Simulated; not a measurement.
CaF₂ (fluorite): values from a third-order Birch-Murnaghan fit to a volume scan beside measured ones. Computed values: PBE (plane waves to 420 eV, PAW, scalar-relativistic). CaF2 was relaxed with its symmetry unable to fall. The relaxation of CaF2 began in Pca2_1 and ended in Fm-3m, the fluorite structure.

```json
[
 {"quantity": "Lattice constant a (Å)", "reference": "5.466", "kind": "measured, room temperature or unstated", "PBE": "5.511", "difference": "+0.8 %"}
]
```

References as given in: M. Råsander, M. A. Moram, The Journal of Chemical Physics (2015), arXiv:1505.02379. The measured value holds thermal and zero-point expansion that a static calculation lacks. PBE's lattice constant is nevertheless the larger one, so this expansion does not explain the difference but hides part of PBE's overestimate.

(Under strain, the slope of the energy per volume gives the stress and its curvature an elastic modulus.)
